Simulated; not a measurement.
Input file of a DFT run on CmTl2 with the program:

```yaml
crystal:
  lattice:
    - [-1.7480803956, 2.489461469, 5.2442348528]
    - [1.7480803956, -2.489461469, 5.2442348528]
    - [1.7480803956, 2.489461469, -5.2442348528]
  atoms:
    - { symbol: Cm, position: [0.0, 0.0, 0.0], spin: 7.0 }
    - { symbol: Tl, position: [0.64667, 0.64667, 0.0] }
    - { symbol: Tl, position: [0.35333, 0.35333, 0.0] }
basis:
  ecutwfc: 420
  ecutrho_ratio: 4
kpoints:
  mp_grid: { grid: [6, 6, 6] }
hamiltonian:
  xc: pbesol
scf:
  occupations: { method: gaussian, width: 0.05 }
output:
  forces: true
  stress: true
  eigenvalues: true
  populations: true
magnetization:
  spin_polarized: true
```

The structure was built from a prototype; whether the compound forms in it isn't claimed.

Question: What will the run give?

Answer: Pressure -2.9 GPa, gap on the mesh zero (metallic), site spin moments Cm 6.93 μB, largest force component 0.778 eV/Å (PBEsol, scalar-relativistic).

Output, machine lines left out:

```
Pseudopotentials: kind: paw
Pseudopotential: Cm, paw, valence charge 18, recommended cutoff 420 eV (normal), Cm.paw
Pseudopotential: Tl, paw, valence charge 13, recommended cutoff 420 eV (normal), Tl.paw
Crystal: 3 atoms, lattice volume = 91.287 Å³
Basis set: ecut = 420 eV, 1805 PW (Γ), FFT grids on a1+a3, a2+a3, a3, exchange–correlation on 72×48×90 points (8 copies of the dense FFT grid, shifted against one another)
Bands: 31, of which v1, the nominal top of the filled ones, is band 22 counted from 1 (21 counted from 0)
Symmetry: 8 space group operations
Space group: Immm (ITA 71), of the structure as read, at distance tolerance 4.5e-5 Å
Magnetic group: BNS 71.533 (UNI 631), of the structure as read, at distance tolerance 4.5e-5 Å
k-points: 46 of 216
Initial density: superposition of atomic densities (chi_scale 0.1, normalization cell)
Starting moments: Σ|m| = 7 μB on 1 of 3 sites
Initial wavefunctions: pseudopotential atomic-orbital guess
Functional: x = pbesol(κ = 0.804, μ = 0.12346), c = pbesol(β = 0.046)
iter 1 solved again at ethr=1.27e-3 eV; its pass at ethr=3.10e-3 eV (dr2=5.58e-1 eV) is discarded
```

SCF trace (energy estimate counted from the last row):
```tsv
iteration	ΔE (eV)	density residual (eV)	M (μB)
1	-0.144	5.62e-1	7.246
2	-0.055	2.90e-1	7.273
3	0.007	1.10e-2	7.346
4	1.7e-03	5.29e-4	7.362
5	7.3e-04	7.51e-4	7.361
6	-6.0e-06	3.82e-5	7.354
7	0.000	2.24e-6	7.351
8	0.000	2.31e-7	7.350
9	0.000	5.86e-8	7.350
```

```
SCF 1 converged in 9 iterations: F = -38585.113747 eV  dr2 = 5.86e-8
the search or the solves at the SCF's close seem to have found levels that the self-consistency loop had missed (the run counts 3). By its estimate they hold under 1e-12 electrons; where the run keeps them, the occupations were computed again with them
SCF converged after 9 iterations
Magnetization: 7.3499 μB (25.6749 up, 18.3251 down)
Absolute magnetization: 7.3584 μB (∫|ρ↑−ρ↓|, with the PAW one-centre terms)
Per-site moments (μB) at R_I (Å): [(6.92958, 1.40612), (0.02166, 1.26913), (0.02166, 1.26913)]
Free energy (F): -38585.113747 eV
E sigma→0 (E₀):  -38585.111249 eV
Entropy (-TS):   -0.004998 eV (-1.666 meV/atom)
Fermi energy:    11.444175 eV
--- Forces (eV/Å), atoms counted from 1 ---
  atom   1  Cm     0.00000000     0.00000000     0.00000000
  atom   2  Tl     0.00000000     0.00000000     0.77805901
  atom   3  Tl     0.00000000     0.00000000    -0.77805901
--- Stress (GPa, compression-positive) ---
       -2.472598       0.000000       0.000000
        0.000000      -3.307497       0.000000
        0.000000       0.000000      -2.804288
  P = ⅓ Tr σ = -2.8615 GPa (-28.615 kbar)
--- Band table (eV; the first three rows and the last of 92) ---
  k-point 0 ↑: bands = ["-40.7679", "-10.7939", "-10.7837", "-10.3726", "-0.2308", "-0.0826", "0.0328", "0.1100", "0.1502", "0.1553", "0.1571", "0.2563", "0.2987", "0.3088", "2.2783", "6.7683", "8.0822", "8.0922", "8.1964", "8.2510", "8.2777", "8.3537", "8.4913", "8.7186", "10.1182", "10.2659", "13.3575", "14.1986", "14.4065", "14.9710", "15.2127"]
  k-point 1 ↑: bands = ["-40.7621", "-10.7723", "-10.7693", "-10.5615", "-0.1992", "0.0072", "0.0341", "0.0676", "0.1333", "0.1475", "0.1577", "0.2386", "0.2769", "0.3220", "2.8903", "6.6755", "8.1060", "8.1281", "8.1826", "8.2089", "8.2094", "8.2165", "8.3944", "9.3636", "10.6648", "10.7822", "12.1196", "13.5521", "13.9586", "14.7151", "15.4057"]
  k-point 2 ↑: bands = ["-40.7505", "-10.9150", "-10.7355", "-10.7313", "-0.1897", "-0.1096", "0.0292", "0.0808", "0.0912", "0.1546", "0.2513", "0.2617", "0.3218", "0.4087", "4.3322", "6.8216", "8.0953", "8.1273", "8.1895", "8.1931", "8.2303", "8.2309", "8.4284", "9.2885", "10.1528", "11.3958", "12.1102", "12.1567", "13.9457", "14.8537", "15.2183"]
  k-point 45 ↓: bands = ["-37.0949", "-8.1161", "-8.1121", "-7.5730", "-0.3275", "-0.0852", "-0.0622", "0.0168", "0.0925", "0.1982", "0.2697", "0.3680", "0.3902", "0.4051", "3.7346", "4.2904", "10.8066", "10.8791", "11.7427", "11.8273", "11.8332", "12.0582", "12.0630", "12.1391", "12.2803", "12.5484", "12.6980", "14.3570", "15.6894", "16.3829", "16.5489"]
--- Löwdin populations: 3 sites ---
  site symbol       q [e]    m [muB]
     0     Cm     17.6708     7.2677
     1     Tl     13.1369     0.0383
     2     Tl     13.1369     0.0383
```

Without a U the 5f levels of Cm lie too near the Fermi level, so their share of the states there, and what hangs on it, is overstated. Spin–orbit coupling, which matters for such heavy elements, is left out. Site moments are of spin, integrated over atomic spheres. No antiparallel order was tried. The k-mesh is coarse, so small energy differences aren't converged.

Time and hardware: the PBEsol single point behind this (3 atoms in its input) took 5.8 s of wall time on 4 threads (processor not recorded). The program was a development build.
